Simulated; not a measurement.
GaN (zinc blende, space group No. 216) at seven volumes, plane-wave PAW LDA, scaled uniformly. One row is withheld.

```json
[
 {"V (Å³/atom)": "10.059", "P (GPa)": "23.41", "gap on the k-mesh (eV)": "2.57"},
 {"V (Å³/atom)": "10.390", "P (GPa)": "?", "gap on the k-mesh (eV)": "?"},
 {"V (Å³/atom)": "10.722", "P (GPa)": "6.59", "gap on the k-mesh (eV)": "2.16"},
 {"V (Å³/atom)": "11.054", "P (GPa)": "0.00", "gap on the k-mesh (eV)": "1.96"},
 {"V (Å³/atom)": "11.385", "P (GPa)": "-5.60", "gap on the k-mesh (eV)": "1.77"},
 {"V (Å³/atom)": "11.717", "P (GPa)": "-10.36", "gap on the k-mesh (eV)": "1.58"},
 {"V (Å³/atom)": "12.048", "P (GPa)": "-14.41", "gap on the k-mesh (eV)": "1.40"}
]
```

**Question.** Fit the shown pressures and predict the withheld one.

**Answer.** Third-order Birch–Murnaghan: P = (3/2)B₀(x^(7/2) − x^(5/2))[1 + (3/4)(B′ − 4)(x − 1)] with x = (V₀/V)^(2/3). Least squares on the six rows gives V₀ = 11.054 Å³/atom, B₀ = 201.9 GPa, B′ = 4.37. At V = 10.390, x = 1.0422 and P = 14.32 GPa. The run itself gave 14.32 GPa.

**Question.** Do the same for the gap.

**Answer.** A parabola in y = ln(V/V₀) gives E_g = 1.96 + (-6.5)y + (0)y² eV; at y = -0.0619 that is 2.36 eV. The run gave 2.36 eV.

Space group F-43m (zinc blende). Symmetry was held in the LDA relaxation. Scalar-relativistic: spin–orbit coupling is off unless named, which matters more the heavier the elements.

Potentials: the earlier of the program's two PAW sets. The files were generated under PBE; for other functionals the program regenerates the frozen cores, and for LDA and PBEsol the local potential too.
